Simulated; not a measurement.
**InP and its competing phases**

Computed with DFT PBE, scalar-relativistic, plane waves, PAW. Settings: cutoff 420 eV, Γ-centred meshes spaced at most about 0.3 Å⁻¹, and about 0.25 Å⁻¹ or finer for metals (2π included), Gaussian smearing. No spin polarisation.

Formation energies are uncorrected and refer to the elements' standard structures at the same level. The references include black phosphorus.

These are static total energies at zero pressure. The reference form of P is held partly by dispersion forces, which this level lacks.

The competitors are the elements and 2 reference phases of this chemical system (from databases or known types: InP, InP3), relaxed at the same level; other known phases may be missing.

The candidate was reached from: WC type (P-6m2).

```cif
data_structure
_symmetry_space_group_name_H-M 'P-6m2'
_symmetry_Int_Tables_number 187
_cell_length_a 3.8745
_cell_length_b 3.8745
_cell_length_c 3.4058
_cell_angle_alpha 90.000
_cell_angle_beta 90.000
_cell_angle_gamma 120.000
_cell_volume 44.28
loop_
_atom_site_label
_atom_site_type_symbol
_atom_site_symmetry_multiplicity
_atom_site_Wyckoff_symbol
_atom_site_fract_x
_atom_site_fract_y
_atom_site_fract_z
_atom_site_occupancy
In1 In 1 b 0.00000 0.00000 0.50000 1
P1 P 1 e 0.66667 0.33333 0.00000 1
```

Question: Where does it stand against these competitors?

Answer: Not the lowest form: another structure of the same formula lies lower. Its formation energy is 0.160 eV/atom. The lowest competing phase at this composition is this:

```
phase      space group             source  share of atoms  ΔE_f (eV/atom)
  InP  F-43m (No. 216)  Materials Project          1.0000          -0.245
```

The candidate lies 0.41 eV/atom above this phase (0.40 eV/atom from unrounded values). The candidate matches no cell in the subsets of the Crystallography Open Database and the Materials Project at hand. The margin is far too high for a likely synthesis. It has the tungsten carbide type.
